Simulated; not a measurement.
LiTaO3:
```
LiTaO3
1.0
    2.56942     1.48345     4.58867
   -2.56942     1.48345     4.58867
    0.00000    -2.96691     4.58867
Li Ta O
2 2 6
Cartesian
  0.00000   0.00000   3.88379
  0.00000   0.00000  10.76679
  0.00000   0.00000  13.75290
  0.00000   0.00000   6.86990
  1.00741  -1.31533   7.83289
 -1.64282  -0.21478   7.83289
  0.63541   1.53011   7.83289
 -0.63541  -1.43679   5.53856
  1.56200   0.16812   5.53856
 -0.92660   1.26868   5.53856
```

This is the PBEsol-relaxed structure. x, y and z are the axes in which the lattice vectors are written.

All from the unnamed program at the PBEsol level (PAW), unless another level is named. Give the piezoelectric stress constants (proper, relaxed ions, C/m²).

e15 = e24 = 2.72, e16 = e21 = -2.03, e22 = 2.03, e31 = e32 = -0.13, e33 = 1.58.

And the Young's modulus?

218 GPa.

Space group R3c. Symmetry was held in the PBEsol relaxation. No spin polarisation was allowed. Signs of piezoelectric constants follow the polarity of the cell as given. Spin–orbit coupling is left out wherever it is not named.

Potentials: the earlier of the program's two PAW sets. The files were generated under PBE; for other functionals the program regenerates the frozen cores, and for LDA and PBEsol the local potential too.
